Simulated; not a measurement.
## Frozen-phonon scan for TaC (rock salt)

TaC (rock salt)

```
TaC
1.0
    0.00000     4.46231     4.46231
    2.23115     0.00000     2.23115
    2.23115     2.23115     0.00000
C Ta
2 2
Direct
  0.00000   0.00000   0.00000
  0.50000   0.00000   0.00000
  0.25000   0.50000   0.50000
  0.75000   0.50000   0.50000
```

A phonon eigenvector at L = (0.5, 0.0, 0.0) is frozen into this cell: atom i moves by Q times the vector below, so Q is the largest atomic displacement, in Å. The cell is held. It is one choice among 2 degenerate patterns. (q is in reciprocal vectors of the primitive cell; the cell shown is doubled to hold the pattern.)

```csv
atom,x,y,z
C1,-0.285,0.520,-0.805
C2,0.285,-0.520,0.805
```

Atoms not listed stay in place.

Level of theory: r2SCAN (plane waves to 500 eV, PAW, scalar-relativistic). k mesh 9×18×18 (Γ-centred), Fermi-Dirac smearing 0.05 eV. E stands for the smeared free energy. Stress and pressure are positive under compression. With partly filled bands, energies and forces of such displacements shift with the k mesh and the smearing. Spin-orbit coupling is left out, though Ta is heavy. TaC is run without spin polarisation. TaC was relaxed with its symmetry unable to fall. The zero of ΔE is the undisplaced structure.

| Q (Å) | ΔE (meV/cell) | −dE/dQ from forces (eV/Å) | P (GPa) |
|---|---|---|---|
| -0.280 | 1325 | 9.416 | 11.9 |
| -0.233 | 921 | 7.876 | 8.3 |
| -0.187 | 590 | 6.317 | 5.3 |
| -0.140 | 332 | 4.737 | 3.0 |
| -0.093 | 148 | 3.163 | 1.3 |
| -0.047 | 37 | 1.587 | 0.3 |
| 0.000 | 0 | 0.000 | 0.0 |
| 0.047 | 37 | -1.587 | 0.3 |
| 0.093 | 148 | -3.163 | 1.3 |
| 0.140 | 332 | -4.737 | 3.0 |
| 0.187 | 590 | -6.317 | 5.3 |
| 0.233 | 921 | -7.876 | 8.3 |
| 0.280 | 1325 | -9.416 | 11.9 |

Derived quantities:

Energy at Q = 0.280 Å: 1325 meV/cell
Space group of the distorted cell: P-1 (No. 2), lowered from Fm-3m
Symmetry of the curve: even: the same for both signs
Shape of the curve: a single well with its minimum at or next to zero displacement
Harmonic wavenumber from the curvature (finite differences): 621 cm⁻¹
Wavenumber by perturbation theory (DFPT, on another k mesh): 621 cm⁻¹

(A displaced cell: forces are minus the slopes of the energy, force constants its curvatures, and phonons follow from these.)
